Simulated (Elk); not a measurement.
**Compton profiles of ZrHg (P4/mmm)**

```
Zr Hg
1.0
     3.14700    0.00000    0.00000
     0.00000    3.14700    0.00000
     0.00000    0.00000    4.17000
Zr Hg
1 1
Direct
  0.50000 0.50000 0.50000
  0.00000 0.00000 0.00000
```

Conventional cell: a = 3.147 Å, b = 3.147 Å, c = 4.170 Å, α = 90.00°, β = 90.00°, γ = 90.00°. Zr (atom 1) is surrounded by 8 Hg at 3.05 Å and 4 Zr at 3.15 Å. Hg (atom 2) is surrounded by 8 Zr at 3.05 Å and 4 Hg at 3.15 Å.

Unless marked otherwise, the numbers come from LDA, all-electron APW+lo in Elk 11.2.3 with local patches, scalar-relativistic. k mesh 8×8×8, Fermi-Dirac smearing of 0.027 eV, RKmax 7.5. Cell and positions are as listed in the database, not relaxed.

The momentum density of the 30 electrons in bands (cores left out) is summed up to 8 bohr⁻¹ and integrated over planes: J(p) = ∬ ρ(p) d²p⊥, in electrons a cell per bohr⁻¹, impulse approximation, no correlation correction.

(1) What are the directional profiles (Cartesian directions)?

(2) How many electrons have |p| along the first direction under 4 bohr⁻¹?

Results:

(1) 

```csv
p (bohr⁻¹),J[x],J[z]
0.00,11.531,11.070
0.25,10.539,10.640
0.50,9.531,9.477
0.75,7.590,7.974
1.00,6.148,6.067
1.25,4.771,4.619
1.50,3.585,3.565
1.75,2.595,2.606
2.00,1.853,1.843
2.25,1.339,1.305
2.50,0.922,0.898
2.75,0.640,0.627
3.00,0.437,0.450
3.25,0.330,0.328
3.50,0.254,0.253
3.75,0.208,0.207
4.00,0.176,0.178
```

(2) Twice the area under J[x] is 28.30 (the cutoff trims the planes, and the coarse grid in p adds an error of a per cent or so) of 30; the rest lies at higher momentum, in the tails that orthogonality to the cores and any tightly bound shells give, or beyond the cutoff.

Known limits: no spin-orbit coupling on heavy atoms; this read-out of Elk was held against a second program or published values on a few crystals only; momentum cutoff trims the tails of tight shells; anisotropy of a metal carries mesh noise.

Run time: the Elk run behind this (2 atoms in its input, one SCF iteration) took 3.5 min (wall time) on one thread of Arm Neoverse N1. Command: `OMP_NUM_THREADS=1 elk`. The host was shared with other jobs, which can slow a run.
